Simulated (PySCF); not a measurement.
## Data sheet of C4H9FSi (SMILES CC1(F)C[SiH2]C1)

**Molecular properties.** Dipole moment: 1.54 D (CAM-B3LYP/def2-TZVP, PySCF) [1]. Dipole moment: 1.21 D (PBE/def2-TZVP, PySCF) [1]. Highest occupied level: -9.73 eV (CAM-B3LYP/def2-TZVP, PySCF) [1]. Highest occupied level: -6.98 eV (PBE/def2-TZVP, PySCF) [1]. Mean static polarisability: 71.4 bohr³ (CAM-B3LYP/def2-TZVP, PySCF) [1]. Mean static polarisability: 74.9 bohr³ (PBE/def2-TZVP, PySCF) [1]. Orbital gap: 10.94 eV (CAM-B3LYP/def2-TZVP, PySCF) [1]. Orbital gap: 6.47 eV (PBE/def2-TZVP, PySCF) [1].

[1] gas phase, geometry PBE0-D3(BJ)/def2-SVP.

Each value carries the errors of the level beside it; levels differ from row to row.
